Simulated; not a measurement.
TiPbO$_{3}$:
```xyz
5
Lattice="3.8388 0.0000 0.0000 0.0000 3.8388 0.0000 0.0000 0.0000 4.7830" Properties=species:S:1:pos:R:3 pbc="T T T"
Ti     1.9194     1.9194     2.8600
Pb     0.0000     0.0000     0.7509
O      0.0000     1.9194     2.3282
O      1.9194     0.0000     2.3282
O      1.9194     1.9194     4.5998
```

Relaxed with PBE. Special points in fractions of this cell's reciprocal vectors: Γ (0.000, 0.000, 0.000); X (0.000, 0.500, 0.000); M (0.500, 0.500, 0.000); Z (0.000, 0.000, 0.500); R (0.000, 0.500, 0.500); A (0.500, 0.500, 0.500).

Q: List the band energies nearest the valence-band maximum at these points for PBE with spin–orbit coupling in a plane-wave PAW code.

A: In eV from the valence-band maximum; about four levels below and three above (degenerate sets whole), none deeper than 8.9 eV; points with the same levels are listed once.

```
k                    below                above
-  -----------------------  -------------------
Γ  -1.22 -1.22 -1.17 -1.17  1.96 1.96 3.71 3.71
X    -2.14 -2.14 0.00 0.00  2.67 2.67 3.19 3.19
M  -2.29 -2.29 -0.40 -0.40  2.66 2.66 3.25 3.25
Z  -1.27 -1.27 -1.22 -1.22  1.95 1.95 2.48 2.48
R  -1.42 -1.42 -0.91 -0.91  2.94 2.94 3.46 3.46
A  -1.23 -1.23 -0.41 -0.41  2.76 2.76 3.05 3.05
```

Space group P4mm. Its axis ratio c/a = 1.25 departs by over 6 % from that of the usual cell of this phase: another minimum, or an error of the functional. The cell was relaxed with PBE under the symmetry of its start; its stability against distortions is not shown here. No spin polarisation was allowed.

Potentials: the earlier of the program's two PAW sets.
